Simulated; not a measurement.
CdTe (zinc blende, F-43m) at seven volumes, the unnamed program at the PBEsol level (PAW), scaled uniformly. One row is withheld.

```json
[
 {"V (Å³/atom)": "31.091", "P (GPa)": "?", "gap on the k-mesh (eV)": "?"},
 {"V (Å³/atom)": "32.116", "P (GPa)": "2.97", "gap on the k-mesh (eV)": "0.83"},
 {"V (Å³/atom)": "33.141", "P (GPa)": "1.36", "gap on the k-mesh (eV)": "0.74"},
 {"V (Å³/atom)": "34.166", "P (GPa)": "0.00", "gap on the k-mesh (eV)": "0.65"},
 {"V (Å³/atom)": "35.191", "P (GPa)": "-1.14", "gap on the k-mesh (eV)": "0.56"},
 {"V (Å³/atom)": "36.216", "P (GPa)": "-2.10", "gap on the k-mesh (eV)": "0.48"},
 {"V (Å³/atom)": "37.241", "P (GPa)": "-2.90", "gap on the k-mesh (eV)": "0.40"}
]
```

Task: Fit the shown pressures and predict the withheld one.

Result: P = (3/2)B₀(x^(7/2) − x^(5/2))[1 + (3/4)(B′ − 4)(x − 1)] with x = (V₀/V)^(2/3). Least squares on the six rows gives V₀ = 34.166 Å³/atom, B₀ = 41.4 GPa, B′ = 4.80. At V = 31.091, x = 1.0649 and P = 4.90 GPa. The run itself gave 4.89 GPa.

Task: Do the same for the gap.

Result: A parabola in y = ln(V/V₀), fitted to the six gaps, has a slope of about -2.9 eV at y = 0 and a slight upward curvature; at y = -0.0943 it gives 0.93 eV. The run gave 0.93 eV.

The PBEsol relaxation kept the symmetry of its start. Scalar-relativistic: spin–orbit coupling is off unless named, which matters more the heavier the elements.

Potentials: the earlier of the program's two PAW sets. The files were generated under PBE; for other functionals the program regenerates the frozen cores, and for LDA and PBEsol the local potential too.
